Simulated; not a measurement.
## Zr₂CO₂ as a free-standing sheet: computed properties

Zr2CO2:
```xyz
5
Lattice="3.3070 0.0000 0.0000 -1.6535 2.8640 0.0000 0.0000 0.0000 36.0000" Properties=species:S:1:pos:R:3 pbc="T T F"
O      0.0000     1.9093    15.6829
Zr     1.6535     0.9547    16.6019
C      0.0000     0.0000    18.0000
Zr     0.0000     1.9093    19.3981
O      1.6535     0.9547    20.3171
```
The layer is periodic in x and y and isolated along z.

Method: DFT-PBE with PAW potentials. Lattice and atoms are relaxed at this level; other levels are named.

**Structure**

In-plane lattice: a = 3.307 Å
Distance between the outermost nuclei: 4.63 Å

**Electronic structure**

- Band gap = 0.97 eV (indirect)
- Valence-band maximum = at Γ
- Conduction-band minimum = at M
- Ionisation potential (Kohn–Sham) = 5.34 eV
- Electron affinity (Kohn–Sham) = 4.37 eV
- Electron effective mass, in the valley at M = 0.31 along x, 2.7 along y (mₑ)
- Hole effective mass, in the valley at Γ = band 1: 0.40 mₑ; band 2: 0.19 mₑ
- Electron effective mass with spin–orbit coupling, in the valley at M = 0.31 along x, 2.7 along y (mₑ)
- Hole effective mass with spin–orbit coupling, in the valley at Γ = 0.26 mₑ
- Gap with spin–orbit coupling = 0.95 eV

Space group P-3m1 (M2XT2 MXene (fcc sites)-type). The layer was typed in or built on a layer type; whether it exists free-standing was not checked. The PBE relaxation kept the symmetry of its start; its stability against distortions is not shown here. No spin polarisation was allowed. Spin–orbit coupling is left out wherever it is not named.

Potentials: the later of the program's two PAW sets.
